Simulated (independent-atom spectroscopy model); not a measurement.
# Ion backscattering of La₂InCu₂

Material: La₂InCu₂, density 7.076 g/cm³ (from a cell in the Crystallography Open Database). Simulated ion backscattering from a thin film (Rutherford cross sections with L'Ecuyer screening, mean atomic weights, no energy loss or resonances); ideal resolution, and atoms about as light as the ion give no peak.

Input settings:

```yaml
task: "rbs"
elements: ["La", "In", "Cu"]
counts: [2, 1, 2]
density: 7.076   # g/cm^3
ion: "He"
ion_energy: 2.0   # MeV
scattering_angle: 170   # deg
```

Conditions: 2 MeV ⁴He ions, scattering angle 170°.

```tsv
energy (keV)	assignment	relative intensity	kinematic factor	cross section (b/sr)
1557	Cu	25.9	0.7785	1.09
1741	In	37.0	0.8707	3.12
1784	La	100.0	0.8919	4.22
```

Question: How do the shares of the listed intensity compare with the atomic fractions?

Answer: La: 61.4 % of the intensity, 40.0 % of the atoms; In: 22.7 % of the intensity, 20.0 % of the atoms; Cu: 15.9 % of the intensity, 40.0 % of the atoms. The Rutherford cross section grows roughly as Z².
